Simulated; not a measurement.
CaI2 (CdI2 type, space group No. 164), DFT-PBE with PAW potentials. The conduction-band minimum lies at M, with 3 equivalent valleys. Second derivatives d²E/dk² of the lowest band at one valley (eV·Å²), along Cartesian directions:

```json
[
 {"direction": "[100]", "d²E/dk²": "19.77"},
 {"direction": "[010]", "d²E/dk²": "4.592"},
 {"direction": "[001]", "d²E/dk²": "0.6846"},
 {"direction": "[110]", "d²E/dk²": "12.19"},
 {"direction": "[101]", "d²E/dk²": "10.23"},
 {"direction": "[011]", "d²E/dk²": "2.188"}
]
```

### Question
Find the principal effective masses, the density-of-states mass and the conductivity mass.

### Answer
Off-diagonal terms follow from H_xy = H[110] − (H_xx + H_yy)/2, and m*/mₑ = 7.620 eV·Å² over each eigenvalue: 0.39, 1.6, 12. One valley's DOS mass (m₁m₂m₃)^(1/3) = 2.0, conductivity mass 3/(Σ 1/mᵢ) = 0.91 mₑ.

### Question
What effective density of states Nc follows at 300 K for parabolic valleys?

### Answer
Nc = 2.509e19 × 3 × (2.0)^(3/2) ≈ 2.1e20 cm⁻³.

Space group P-3m1 (CdI2 type). The workflow started from an entry of the Crystallography Open Database (COD). Its standing as an ambient phase is unchecked. The PBE relaxation kept the symmetry of its start; whether a distortion lowers the energy is not shown. The volume lies over 15 % above that of the usual cell of this phase: another minimum, or an error of the functional. A crystal of weakly bound layers computed without a dispersion correction: the cell and the soft elastic constants depend strongly on that. Scalar-relativistic: spin–orbit coupling is off unless named, which matters more the heavier the elements.

Potentials: the later of the program's two PAW sets.

Edges and masses are those of Kohn–Sham bands, whose gap is no quasiparticle gap.
